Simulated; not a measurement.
Input:

MgO:
```xyz
2
Lattice="0.0000 2.1269 2.1269 2.1269 0.0000 2.1269 2.1269 2.1269 0.0000" Properties=species:S:1:pos:R:3 pbc="T T T"
Mg     0.0000     0.0000     0.0000
O      2.1269     2.1269     2.1269
```

This is the PBE-relaxed structure.

Q: All from DFT-PBE with PAW potentials, unless another level is named. Estimate the HSE06 gap on the PBE cell.

A: 6.17 eV.

Q: And the formation energy from the elements (no fitted shifts)?

A: -2.67 eV/atom.

Q: Predict the hole effective mass, band 3 of 3 at the edge.

A: 0.38 along [100], 0.34 along [110], 0.33 along [111] (mₑ).

Q: What about the band gap?

A: 4.46 eV (direct).

Q: And the hole effective mass, band 2 of 3 at the edge?

A: 2.2 along [100], 2.2 along [110], 3.8 along [111] (mₑ).

Q: What about the valence-band maximum?

A: at Γ.

Space group Fm-3m (rock salt). The cell was relaxed with PBE under the symmetry of its start; phonons on a q-mesh show no instability. The volume moved by -31 % from the start of the relaxation. The references are the lowest solids computed at this level, not always the standard phases (solids in place of the gases).

Potentials: the later of the program's two PAW sets.
